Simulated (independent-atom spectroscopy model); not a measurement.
Calculated thin-foil intensities (RBEB ionisation, xraylib yields and rates) for an ideal detector. Only a fixed set of main lines is modelled (Kα, Kβ; from Sc Lℓ, Lη, Lα, Lβ1-4,6,15, Lγ1-3; from Gd Mα and Mβ, which are rough), and Siegbahn partners within 80 eV are merged at their weighted mean. Lines under 0.5 % are left out. Conditions: 60 keV beam, spectrum up to 40 keV.

Problem. Which composition gives this spectrum?

| energy (keV) | relative intensity |
| --- | --- |
| 0.884 | 5.6 |
| 0.907 | 2.0 |
| 1.012 | 100.0 |
| 1.035 | 38.9 |
| 1.107 | 5.2 |
| 2.253 | 0.94 |
| 2.558 | 25.1 |
| 2.683 | 9.1 |
| 2.755 | 2.1 |
| 2.836 | 1.4 |
| 2.965 | 0.51 |
| 4.289 | 1.5 |
| 4.838 | 39.3 |
| 5.263 | 17.1 |
| 5.276 | 2.6 |
| 5.363 | 3.9 |
| 5.613 | 6.4 |
| 6.054 | 2.8 |
| 6.335 | 1.5 |
| 8.631 | 68.0 |
| 9.572 | 9.3 |
| 19.150 | 1.8 |
| 19.279 | 3.4 |
| 21.649 | 0.91 |
| 34.279 | 0.64 |
| 34.720 | 1.2 |

In this model the signal per atom, relative to the largest, is 0.995 for the peak at 1.012, 1.00 for the peak at 2.558, 0.782 for the peak at 4.838.

A. Ce₂Zn₂Ru
B. Ce₂Zn₄Ru
C. Ce₂Zn₆Ru
D. Ce₃Zn₃Ru

Solution. B. Assignments: 0.884 Zn Lℓ, 0.907 Zn Lη, 1.012 Zn Lα1,2, 1.035 Zn Lβ1, 1.107 Zn Lβ3,4, 2.253 Ru Lℓ, 2.558 Ru Lα1,2, 2.683 Ru Lβ1, 2.755 Ru Lβ3,4, 2.836 Ru Lβ2,15, 2.965 Ru Lγ1, 4.289 Ce Lℓ, 4.838 Ce Lα1,2, 5.263 Ce Lβ1, 5.276 Ce Lβ4, 5.363 Ce Lβ3, 5.613 Ce Lβ2,15, 6.054 Ce Lγ1, 6.335 Ce Lγ2,3, 8.631 Zn Kα1,2, 9.572 Zn Kβ1,3, 19.150 Ru Kα2, 19.279 Ru Kα1, 21.649 Ru Kβ1,3, 34.279 Ce Kα2, 34.720 Ce Kα1. Intensity over signal per atom gives Zn 100.0/0.995 ≈ 100, Ru 25.1/1.00 ≈ 25, Ce 39.3/0.782 ≈ 50, in the ratio 4 : 1 : 2.
